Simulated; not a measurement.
W2CCl2:
```
CELL_PARAMETERS angstrom
      3.11927     0.00000     0.00000
     -1.55963     2.70136     0.00000
      0.00000     0.00000    39.00000
ATOMIC_POSITIONS crystal
  Cl 0.00000 0.00000 0.42149
  W  0.66667 0.33333 0.47022
  C  0.00000 0.00000 0.50000
  W  0.33333 0.66667 0.52978
  Cl 0.00000 0.00000 0.57851
```
The layer is periodic in x and y and isolated along z.

In-plane strain on the PBE-relaxed layer, atoms relaxed; PBE (plane waves, PAW). Strained cells keep their symmetry and size, so buckling under compression is not allowed; words on stability below refer to the unstrained layer.

```csv
strain x / y (%),ΔE (meV/atom),tension xx (N/m),tension yy (N/m),thickness (Å),work function (eV)
-4 / -4,54.9,-14.18,-14.18,6.27,3.96
-2 / -2,12.7,-6.48,-6.48,6.19,4.19
-1 / 0,1.3,-2.44,-0.52,6.14,4.34
0 / 0,0.0,0.00,0.00,6.12,4.39
1 / 0,(withheld),(withheld),(withheld),(withheld),(withheld)
2 / 2,(withheld),(withheld),(withheld),(withheld),(withheld)
4 / 4,46.4,9.81,9.81,5.99,4.69
```

### Question
Complete the blanks.

### Answer

- 1 / 0, ΔE (meV/atom): 1.3
- 1 / 0, tension xx (N/m): 2.37
- 1 / 0, tension yy (N/m): 0.58
- 1 / 0, thickness (Å): 6.11
- 1 / 0, work function (eV): 4.43
- 2 / 2, ΔE (meV/atom): 12.4
- 2 / 2, tension xx (N/m): 5.62
- 2 / 2, tension yy (N/m): 5.62
- 2 / 2, thickness (Å): 6.06
- 2 / 2, work function (eV): 4.54

Space group P-3m1 (M2XT2 MXene (hcp sites)-type). The layer was typed in or built on a layer type; whether it exists free-standing was not checked. The PBE relaxation kept the symmetry of its start; whether a distortion lowers the energy is not shown. No spin polarisation was allowed. Spin–orbit coupling is left out wherever it is not named.

Potentials: the later of the program's two PAW sets.
